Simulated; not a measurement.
Consider the following.

MgSe:
Space group Fm-3m (No. 225); a = 5.4655 Å, b = 5.4655 Å, c = 5.4655 Å, α = 90.00°, β = 90.00°, γ = 90.00°

```tsv
atom	site	symmetry	x	y	z
Se	4a	m-3m	0.0000	0.0000	0.0000
Mg	4b	m-3m	0.5000	0.5000	0.5000
```
(The calculation used a cell of 2 atoms; values per cell refer to that cell.)

This is the HSE06-relaxed structure.

**Question.** All from HSE06 (plane waves, PAW), unless another level is named. Predict the Bader charges.

**Answer.** Se -1.68, Mg +1.68 e.

The cell was relaxed with HSE06 under the symmetry of its start.

Potentials: the later of the program's two PAW sets.
